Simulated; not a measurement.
Data:

MgCdS$_{2}$:
```yaml
crystal:
  lattice:
    - [4.09389, 0.00000, 0.00000]
    - [-2.04695, 3.54541, 0.00000]
    - [0.00000, 0.00000, 6.62869]
  atoms:
    - { symbol: Cd, position: [0.33333, 0.66667, 0.00693] }
    - { symbol: S, position: [0.33333, 0.66667, 0.39130] }
    - { symbol: Mg, position: [0.66667, 0.33333, 0.50068] }
    - { symbol: S, position: [0.66667, 0.33333, 0.87109] }
```

This is the r²SCAN-relaxed structure. Cartesian axes are those of the cell as given.

Q: All from the unnamed program at the r²SCAN level (PAW), unless another level is named. Estimate the band gap.

A: 2.49 eV (direct).

Q: And the electron effective mass?

A: 0.22, 0.22, 0.23 mₑ (principal values).

Q: Give the hole effective mass, band 1 of 2 at the edge.

A: 1.5 along x, 3.6 along z (mₑ).

Q: And the HSE06 gap on the r²SCAN cell?

A: 3.02 eV.

Q: And the gap with spin–orbit coupling?

A: 2.47 eV.

Space group P3m1. The start of the workflow was typed in or built on a structure type; neither database checked (COD, Materials Project) lists it. Its standing as an ambient phase is unchecked. Symmetry was held in the r²SCAN relaxation; whether a distortion lowers the energy is not shown. The volume moved by 24 % from the start of the relaxation. Scalar-relativistic: spin–orbit coupling is off unless named, which matters more the heavier the elements.

Potentials: the earlier of the program's two PAW sets. The files were generated under PBE; for other functionals the program regenerates the frozen cores, and for LDA and PBEsol the local potential too.
